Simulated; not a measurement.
A calculation with the unnamed code. Plane-wave DFT: an element X is put into a periodic supercell of the crystal below and the atoms relax. X is one of the candidates, and is told by the neutral defect's formation energy over the elements (uncorrected), its moments where the run had spin, and its relaxed neighbours, eight at most.

```
cell
1.0
    -2.1629    2.1629    7.2224
     2.1629   -2.1629    7.2224
     2.1629    2.1629   -7.2224
Ga La Si
2 2 2
Direct
  0.5415 0.0415 0.5000
  0.7915 0.7915 0.0000
  0.1246 0.6246 0.5000
  0.3746 0.3746 0.0000
  0.9589 0.9589 0.0000
  0.7089 0.2089 0.5000
```

- host atoms in supercell: 30
- functional: PBE
- wave cutoff: 420 eV
- k mesh: 3, 3, 3
- k shift: 0, 0, 0 mesh steps
- gaussian smearing: 0.05 eV
- start displacement: 0 angstrom
- electrons started on: no chosen atoms
- candidate elements: N, O, S, Ti, Fe, Sr
- found formation energy: 0.961 eV
- found largest move from host sites: 0.028 angstrom

```json
{"supercell vector": "A", "supercell times a (host cell vectors)": "-2", "supercell times b (host cell vectors)": "1", "supercell times c (host cell vectors)": "-1"}
{"supercell vector": "B", "supercell times a (host cell vectors)": "1", "supercell times b (host cell vectors)": "2", "supercell times c (host cell vectors)": "3"}
{"supercell vector": "C", "supercell times a (host cell vectors)": "1", "supercell times b (host cell vectors)": "-1", "supercell times c (host cell vectors)": "-1"}
```

| change element | change kind | change place a (host cell vectors) | change place b (host cell vectors) | change place c (host cell vectors) |
| --- | --- | --- | --- | --- |
| X | on La | -0.8754 | 1.6246 | 0.5 |

```tsv
found neighbour element	found neighbour distance (angstrom)
Ga	3.251
Ga	3.251
Si	3.257
Si	3.257
Ga	3.282
Ga	3.282
Ga	3.289
Ga	3.289
```

Problem. Which element is X?

Solution. Sr.

Caveats: the atoms kept the symmetry of the start, so a distorted state could lie lower; the supercell is small.

Wall time of the runs: PBE single point (30 atoms), 5.7 s; PBE cell relaxation (6 atoms), 19 s; PBE relaxation (30 atoms), 40 s. They ran on 8 threads of Intel Xeon 6975P-C (Granite Rapids). Launch command: `dft run input.yaml --threads 8 --pin off --max-ram 14336MiB --backend cpu --events-out ev --progress --plain --runs-dir out`. Each time covers all that its run computed. The machines were shared with other jobs. The program was a development build.
